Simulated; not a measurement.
Values for one crystal, relaxed and computed with r²SCAN (plane waves, PAW); other levels are named.

```yaml
volume_per_atom: 14.35 Å³
electronic_character: metallic (no gap)
Formation energy from the elements (no fitted shifts): -0.16 eV/atom
Density of states at the Fermi level: 0.63 states/eV per atom (mean over ±0.08 eV)
```

Pick the material that matches.
(A) CoMo, L1₀ or tetragonal B2
(B) Zr5Ga3, P6_3/mcm (Zr on 4d, Zr on 6g, Ga on 6g)
(C) GaCo, P6/mmm (Co on 3f, Ga on 2d, Ga on 1a)
(D) TaGa3, I4/mmm (Ta on 2a, Ga on 2b, Ga on 4d)

C, GaCo, P6/mmm (Co on 3f, Ga on 2d, Ga on 1a)

The start of the workflow was typed in or built on a structure type; neither database checked (COD, Materials Project) lists it. COD files the formula under space group No. 221. Whether it is the stable phase at ambient conditions was not checked. The r²SCAN relaxation kept the symmetry of its start; its stability against distortions is not shown here. The final state is ferromagnetic, the only order run, not a proven ground state. Other orbital occupations within this spin state were not tried. The references are the lowest solids computed at this level, not always the standard phases. Scalar-relativistic: spin–orbit coupling is off unless named, which matters more the heavier the elements.

Potentials: the earlier of the program's two PAW sets. The files were generated under PBE; for other functionals the program regenerates the frozen cores, and for LDA and PBEsol the local potential too.
